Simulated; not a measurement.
Relaxed-ion elastic tensor of SiO2 in space group Pbcn (No. 60; Si on 4c, O on 8d) in GPa (Voigt order), PBEsol (plane waves, PAW); density 4.31 g/cm³, 7.71 Å³ per atom.

```
534  176  167  0.0  0.0  0.0
176  585  164  0.0  0.0  0.0
167  164  655  0.0  0.0  0.0
0.0  0.0  0.0  205  0.0  0.0
0.0  0.0  0.0  0.0  229  0.0
0.0  0.0  0.0  0.0  0.0  252
```

Question: Is the crystal mechanically stable?

Answer: Yes: the smallest eigenvalue of C is 205 GPa.

Question: Work out the Voigt, Reuss and Hill averages.

Answer: K_V = 310, K_R = 309, K_H = 309; G_V = 222, G_R = 219, G_H = 220 GPa.

Question: Give Young's modulus, Poisson's ratio, Pugh's ratio and the universal anisotropy index.

Answer: E = 9KG/(3K + G) = 534 GPa; ν = 0.21; K/G = 1.40 (brittle by the Pugh limit of 1.75); A_U = 5G_V/G_R + K_V/K_R − 6 = 0.06.

Question: Estimate the sound speeds and the Debye temperature.

Answer: v_l = √((K + 4G/3)/ρ) = 11800 m/s, v_t = √(G/ρ) = 7150 m/s, mean 7900 m/s; Θ = (h/k)(3n/4πV)^(1/3) v_m = 1190 K.

Question: How much does each axis shrink under pressure?

Answer: Linear compressibilities β_i = Σ_j S_ij (j = 1 to 3): x 1.2, y 1.1, z 0.94 per TPa.

The first step of the workflow began from a Materials Project structure, measured or hypothetical; the Crystallography Open Database copy checked does not list it. It is not the phase usual at ambient conditions (space group No. 92, 152, 154). The cell was relaxed with PBEsol under the symmetry of its start; its stability against distortions is not shown here.

Potentials: the later of the program's two PAW sets.
